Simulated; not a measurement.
Ga2Se3:
```yaml
crystal:
  lattice:
    - [3.40263, 5.99175, 0.00000]
    - [-3.40263, 5.99175, 0.00000]
    - [-2.15754, 0.00000, 6.41336]
  atoms:
    - { symbol: Ga, position: [0.28087, 0.21762, 0.50507] }
    - { symbol: Ga, position: [0.78238, 0.71913, 0.00507] }
    - { symbol: Ga, position: [0.58450, 0.58625, 0.50106] }
    - { symbol: Ga, position: [0.41375, 0.41550, 0.00106] }
    - { symbol: Se, position: [0.74044, 0.41498, 0.88673] }
    - { symbol: Se, position: [0.58502, 0.25956, 0.38673] }
    - { symbol: Se, position: [0.21910, 0.95339, 0.36243] }
    - { symbol: Se, position: [0.04661, 0.78090, 0.86243] }
    - { symbol: Se, position: [0.90156, 0.61378, 0.39229] }
    - { symbol: Se, position: [0.38622, 0.09844, 0.89229] }
```

This is the PBE-relaxed structure.

Task: All from DFT-PBE with PAW potentials, unless another level is named. Predict the band gap.

Result: 1.04 eV (direct).

Task: And the formation energy from the elements (no fitted shifts)?

Result: -0.59 eV/atom.

Task: What about the valence-band maximum?

Result: at Γ.

Space group Cc. The first step of the workflow began from a Materials Project structure, measured or hypothetical; the Crystallography Open Database files this formula in space group No. 9, but the cells were not matched. Its standing as an ambient phase is unchecked. Symmetry was held in the PBE relaxation; whether a distortion lowers the energy is not shown. The references are the lowest solids computed at this level, not always the standard phases. Spin–orbit coupling is left out wherever it is not named.

Potentials: the earlier of the program's two PAW sets.
